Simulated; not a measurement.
SrTiO$_{3}$:
Space group I4/mcm (No. 140); a = b = 5.5032 Å, c = 7.7968 Å, α = β = γ = 90.00°

| atom | site | symmetry | x | y | z |
|---|---|---|---|---|---|
| Sr | 4b | -42m | 0.0000 | 0.5000 | 0.2500 |
| O | 4a | 422 | 0.0000 | 0.0000 | 0.2500 |
| Ti | 4c | 4/m.. | 0.0000 | 0.0000 | 0.0000 |
| O | 8h | m.2m | 0.2629 | 0.2371 | 0.0000 |
(The calculation used a cell of 10 atoms; values per cell refer to that cell.)

Relaxed with the unnamed program at the HSE06 level (PAW). Indices refer to the conventional cell of I4/mcm, a = 5.5032 Å, b = 5.5032 Å, c = 7.7968 Å, α = 90.00°, β = 90.00°, γ = 90.00°.

**Question.** Simulate the powder diffraction pattern (Cu Kα1, λ = 1.54056 Å; lines above 1 %) up to 2θ = 90°.

**Answer.** Simulated powder pattern, Cu Kα1, λ = 1.54056 Å (kinematic, ideal powder, no thermal factors, no anomalous dispersion; the 30 strongest lines at most, above 1 %, up to 2θ = 90°):

```json
[
 {"2θ (°)": "22.79", "d (Å)": "3.898", "I/Imax (%)": "1.9", "hkl": "(002)"},
 {"2θ (°)": "22.83", "d (Å)": "3.891", "I/Imax (%)": "4.0", "hkl": "(110)"},
 {"2θ (°)": "32.48", "d (Å)": "2.754", "I/Imax (%)": "100", "hkl": "(112)"},
 {"2θ (°)": "32.51", "d (Å)": "2.752", "I/Imax (%)": "50", "hkl": "(200)"},
 {"2θ (°)": "40.08", "d (Å)": "2.248", "I/Imax (%)": "32", "hkl": "(202)"},
 {"2θ (°)": "46.55", "d (Å)": "1.949", "I/Imax (%)": "21", "hkl": "(004)"},
 {"2θ (°)": "46.64", "d (Å)": "1.946", "I/Imax (%)": "41", "hkl": "(220)"},
 {"2θ (°)": "52.46", "d (Å)": "1.743", "I/Imax (%)": "1.5", "hkl": "(114)"},
 {"2θ (°)": "52.52", "d (Å)": "1.741", "I/Imax (%)": "1.5", "hkl": "(222)"},
 {"2θ (°)": "52.54", "d (Å)": "1.740", "I/Imax (%)": "1.4", "hkl": "(310)"},
 {"2θ (°)": "57.93", "d (Å)": "1.591", "I/Imax (%)": "19", "hkl": "(204)"},
 {"2θ (°)": "57.99", "d (Å)": "1.589", "I/Imax (%)": "38", "hkl": "(312)"},
 {"2θ (°)": "68.02", "d (Å)": "1.377", "I/Imax (%)": "23", "hkl": "(224)"},
 {"2θ (°)": "68.09", "d (Å)": "1.376", "I/Imax (%)": "11", "hkl": "(400)"},
 {"2θ (°)": "72.79", "d (Å)": "1.298", "I/Imax (%)": "1.4", "hkl": "(314)"},
 {"2θ (°)": "77.36", "d (Å)": "1.233", "I/Imax (%)": "8.0", "hkl": "(116)"},
 {"2θ (°)": "77.49", "d (Å)": "1.231", "I/Imax (%)": "7.8", "hkl": "(332)"},
 {"2θ (°)": "77.51", "d (Å)": "1.231", "I/Imax (%)": "8.2", "hkl": "(420)"},
 {"2θ (°)": "81.92", "d (Å)": "1.175", "I/Imax (%)": "3.1", "hkl": "(206)"},
 {"2θ (°)": "82.05", "d (Å)": "1.173", "I/Imax (%)": "6.1", "hkl": "(422)"},
 {"2θ (°)": "86.52", "d (Å)": "1.124", "I/Imax (%)": "11", "hkl": "(404)"}
]
```

The workflow started from an entry of the Crystallography Open Database (COD), which files this formula under 2 space groups. It is not the phase usual at ambient conditions (space group No. 221). Symmetry was held in the HSE06 relaxation; its stability against distortions is not shown here. The run is not spin-polarised.

Potentials: the later of the program's two PAW sets.
